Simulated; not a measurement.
## Conduction electrons in ThTe (Pm-3m)

```
Th Te
1.0
     3.83800    0.00000    0.00000
     0.00000    3.83800    0.00000
     0.00000    0.00000    3.83800
Th Te
1 1
Direct
  0.50000 0.50000 0.50000
  0.00000 0.00000 0.00000
```

Conventional cell: a = 3.838 Å, b = 3.838 Å, c = 3.838 Å, α = 90.00°, β = 90.00°, γ = 90.00°. Th (atom 1) has 8 Te at 3.32 Å as nearest neighbours. Around Te (atom 2) lie 8 Th at 3.32 Å.

Unless marked otherwise, the numbers come from PBEsol, all-electron LAPW, scalar-relativistic. k mesh 10×10×10, fine mesh 16×16×16, Fermi-Dirac smearing of 0.100 eV, basis error target 1 meV/atom. The lattice is the database's; the atoms were relaxed by PAW.

Levels and slopes are solved on a 16×16×16 mesh, and each state is taken as quadratic over its cell.

**Question.** What is the density of states at the Fermi level, and which bare Sommerfeld coefficient follows?

**Answer.** N(E_F) = 0.464 states/eV/atom (both spins), so γ = (π²/3) k_B² N(E_F) = 1.09 mJ/(mol-atom K²) without electron-phonon or spin-fluctuation enhancement.

**Question.** What Drude plasma energy and σ/τ do the band velocities give?

**Answer.** (ħω_p,α)² = (e²/ε₀VN_k) Σ_nkσ (∂E/∂k_α)² δ(E − E_F) gives ħω_p = (4.27, 4.27, 4.27) eV along x, y, z, and σ/τ = ε₀ω_p² = 3.73×10²⁰ Ω⁻¹m⁻¹s⁻¹ along x. Weighted by the density of states, the mean Fermi speed is 0.628×10⁶ m/s; the surface has an area of 8.41 Å⁻² for each spin direction.

**Question.** Which bands cross the Fermi level, and what do they carry?

**Answer.** 

```tsv
band	filled part	N (states/eV/cell)	speed (10⁶ m/s)	5th to 95th percentile	area (Å⁻²)	filling
1	0.88	0.53	0.598	0.36 to 1.04	4.58	partly filled
2	0.12	0.397	0.667	0.42 to 0.87	3.83	partly filled
```

**Question.** Map the plane k₃ = 1/2 of the mesh: how many bands lie under the Fermi level at each point, counted from the least on the plane?

**Answer.** k₁ runs to the right and k₂ upwards, each from −½ to ½ with 0 in the middle (the axes needn't be at right angles):
```
0000111111111000
0000111111111000
0000111111111000
1111111111111111
1111111111111111
1111111111111111
1111111111111111
1111111111111111
1111111111111111
1111111111111111
1111111111111111
1111111111111111
0000111111111000
0000111111111000
0000111111111000
0000111111111000
```

**Question.** On PAW files the program sums the optical response inside the mesh cells, interband lines and its own Drude term. Where does ε₁ rise through zero (a sharp plasmon if ε₂ is small there), and how much light is reflected?

**Answer.** 

```json
{"Fine mesh": "16, 16, 16", "Window top": "25 eV", "Line width": "0.25 eV", "Drude damping": "0.03 eV", "ε₁ rises through zero at x": "1.91, 4.48, 15.21, 21.59 eV", "ε₂ there x": "11.07, 11.29, 0.44, 0.75", "Plasma energy (x, y, z)": "4.327, 4.327, 4.327 eV", "Reflectivity at 1 eV, x-polarised": "0.6401", "Reflectivity at 2 eV, x-polarised": "0.4102", "Reflectivity at 3 eV, x-polarised": "0.4245"}
```

The plasma energy here is the program's own sum at the run's smearing; it differs from the value above by up to 1 %, through mesh and smearing.

**Question.** What does PAW give for the same cell?

**Answer.** N(E_F) = 0.466 states/eV/atom and ħω_p,x = 4.26 eV.

Limits of these numbers: no spin-orbit coupling on heavy atoms; these sums move with the mesh, by several per cent and more for small sheets; frozen-core PAW files fitted under PBE, their cores solved anew for the functional of the run.

Of two timed runs behind this (PBEsol band structure; inputs of 2 atoms), the shorter took 71 s of wall time and the longer 1.7 min, on one thread of Intel Xeon 6975P-C (Granite Rapids). Launch command: `dft run input.yaml --threads 1 --pin off --max-ram 3072MiB --backend cpu --events-out ev --progress --plain --runs-dir out`. The hosts were shared with other jobs. The program was a development build.
